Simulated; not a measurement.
Data:

AgI:
```
AgI
1.0
    0.00000     2.99274     2.99274
    2.99274     0.00000     2.99274
    2.99274     2.99274     0.00000
Ag I
1 1
Direct
  0.00000   0.00000   0.00000
  0.50000   0.50000   0.50000
```

This is the PBEsol-relaxed structure.

Question: All from PBEsol (plane waves, PAW), unless another level is named. Predict the band gap.

Answer: 0.38 eV (indirect).

Question: And the electron effective mass with spin–orbit coupling?

Answer: 0.21, 0.21, 0.44 mₑ (principal values).

Question: Predict the HSE06 gap on the PBEsol cell.

Answer: 1.60 eV.

Question: And the formation energy from the elements (no fitted shifts)?

Answer: -0.14 eV/atom.

Space group Fm-3m (rock salt). This is a known high-pressure phase of the composition, computed here at zero pressure and temperature. Symmetry was held in the PBEsol relaxation; whether a distortion lowers the energy is not shown. The run is not spin-polarised. The references are the lowest solids computed at this level, not always the standard phases. Spin–orbit coupling is left out wherever it is not named.

Potentials: the earlier of the program's two PAW sets. The files were generated under PBE; for other functionals the program regenerates the frozen cores, and for LDA and PBEsol the local potential too.
